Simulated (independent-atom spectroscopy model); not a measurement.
## X-ray reflectivity of B₄C / Ru / LiNbO₃ / V / SrTiO₃

Simulated: specular X-ray reflectivity by Parratt recursion with Névot-Croce roughness and Henke factors; no beam divergence or background; θ is the grazing angle of incidence, not 2θ. Photon energy 17479.3 eV; layers from the top.

```
 layer  density (g/cm³)  thickness (nm)  roughness of its top (nm)
   B₄C             2.52            15.7                       0.12
    Ru            11.92            42.8                        0.7
LiNbO₃              4.4              17                       0.44
     V             6.06            1.92                       0.64
SrTiO₃             5.12       substrate                       0.14
```

```
θ (°)  log₁₀ R
 0.06     0.00
 0.07     0.00
 0.08     0.00
 0.09     0.00
  0.1     0.00
 0.11     0.00
 0.12     0.00
 0.13    -0.01
 0.14    -0.02
 0.15    -0.02
 0.16    -0.02
 0.17    -0.02
 0.18    -0.03
 0.19    -0.03
  0.2    -0.05
 0.21    -0.13
 0.22    -0.59
 0.23    -1.15
 0.24    -0.78
 0.25    -1.13
 0.26    -1.35
 0.27    -1.03
 0.28    -1.62
 0.29    -1.68
  0.3    -1.35
 0.31    -1.75
 0.32    -2.98
 0.33    -1.75
 0.34    -1.79
 0.35    -2.54
 0.36    -2.72
 0.37    -1.99
 0.38    -2.06
 0.39    -2.55
  0.4    -2.72
 0.41    -2.14
 0.42    -2.14
 0.43    -3.16
 0.44    -2.79
 0.45    -2.40
 0.46    -2.65
 0.47    -3.31
 0.48    -4.15
 0.49    -3.04
  0.5    -2.77
 0.51    -2.82
 0.52    -3.61
 0.53    -3.10
 0.54    -2.62
 0.55    -2.94
 0.56    -4.58
 0.57    -3.19
 0.58    -3.21
 0.59    -3.61
  0.6    -3.97
 0.61    -4.82
 0.62    -4.19
 0.63    -3.29
 0.64    -3.18
 0.65    -4.04
```

The reflectivity stays below one half from 0.22° on. Away from its ends the grid shows 11 minima deeper than 0.02 in log₁₀ R, and log₁₀ R is -4.0 at 0.65°. Above the critical angle this step would barely resolve the fastest fringes.
